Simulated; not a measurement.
LaAlO₃:
```cif
data_AlLaO3
_chemical_formula_sum 'La1 Al1 O3'
_space_group_name_H-M_alt 'Pm-3m'
_space_group_IT_number 221
_space_group_name_Hall '-P 4 2 3'
_cell_length_a 3.73812
_cell_length_b 3.73812
_cell_length_c 3.73812
_cell_angle_alpha 90.000
_cell_angle_beta 90.000
_cell_angle_gamma 90.000
loop_
_atom_site_label
_atom_site_type_symbol
_atom_site_symmetry_multiplicity
_atom_site_Wyckoff_symbol
_atom_site_fract_x
_atom_site_fract_y
_atom_site_fract_z
_atom_site_occupancy
La1 La 1 b 0.50000 0.50000 0.50000 1
Al1 Al 1 a 0.00000 0.00000 0.00000 1
O1 O 3 d 0.00000 0.00000 0.50000 1
```

Relaxed with LDA.

Problem. Decompose the optical modes at the zone centre into irreducible representations, and say which are infrared and Raman allowed.

Solution. Point group m-3m: Γ_opt = 3T1u + T2u. Infrared: T1u. Raman: none.

Problem. Assign frequencies (DFPT, the unnamed program at the LDA level (PAW); without the LO–TO term).

Solution. T1u 165, T2u 286, T1u 427, T1u 692 cm⁻¹.

This is a known high-temperature phase of the composition, computed here at zero pressure and temperature. The LDA relaxation kept the symmetry of its start. At this level the phase is dynamically unstable (imaginary phonons). Scalar-relativistic: spin–orbit coupling is off unless named, which matters more the heavier the elements.

Potentials: the earlier of the program's two PAW sets. The files were generated under PBE; for other functionals the program regenerates the frozen cores, and for LDA and PBEsol the local potential too.
